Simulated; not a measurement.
Relaxed hypothetical Pt (diamond):

```xyz
2
Lattice="0.0000 2.8441 2.8441 2.8441 0.0000 2.8441 2.8441 2.8441 0.0000" Properties=species:S:1:pos:R:3 pbc="T T T"
Pt     1.4221     1.4221     1.4221
Pt     0.0000     0.0000     0.0000
```

A phonon eigenvector at Γ is frozen into this cell: atom i moves by Q times the vector below, so Q is the largest atomic displacement, in Å. The cell is held. It is one choice among 3 degenerate patterns.

```
atom      x      y       z
----  -----  -----  ------
Pt1   0.000  0.000   1.000
Pt2   0.000  0.000  -1.000
```

Calculation: PBEsol (plane waves to 420 eV, PAW, scalar-relativistic). k mesh 14×14×14 (Γ-centred), Fermi-Dirac smearing 0.05 eV. E stands for the smeared free energy. With partly filled bands, energies and forces of such displacements shift with the k mesh and the smearing. Pt is run without spin polarisation. Pt was placed on the diamond prototype; in this space group it isn't among the measured cells at hand, so it is a hypothetical phase, unless it forms under other conditions; the measured ambient cells at hand have space group No. 225. Pt was relaxed with its symmetry unable to fall. Spin-orbit coupling is left out, though Pt is heavy. The zero of ΔE is the undisplaced structure. The last digit holds for this mesh only.

| Q (Å) | ΔE (meV/cell) |
|---|---|
| -0.1000 | 225.2 |
| -0.0833 | withheld |
| -0.0667 | 102.0 |
| -0.0500 | 57.7 |
| -0.0333 | 25.7 |
| -0.0167 | 6.4 |
| 0.0000 | 0.0 |
| 0.0167 | 6.4 |
| 0.0333 | 25.7 |
| 0.0500 | 57.7 |
| 0.0667 | 102.0 |
| 0.0833 | withheld |
| 0.1000 | 225.2 |

### Question
Fit an even polynomial form (powers 2, 4) to the given rows and predict ΔE at Q = 0.0833.

### Answer
Least squares on the 11 given rows: ΔE = (23260)·Q² + (-73620)·Q⁴, in meV/cell with Q in Å; root-mean-square residual 0.04 meV/cell. At 0.0833 the fit gives 157.9 meV/cell; the calculation gives 158.0 meV/cell, so the interpolation is off by -0.1 (-0.1 %). The quadratic term alone would give 161.4 meV/cell.

(For displaced atoms, the force is minus the slope of the energy, and its curvature is a force constant, which sets phonon frequencies.)
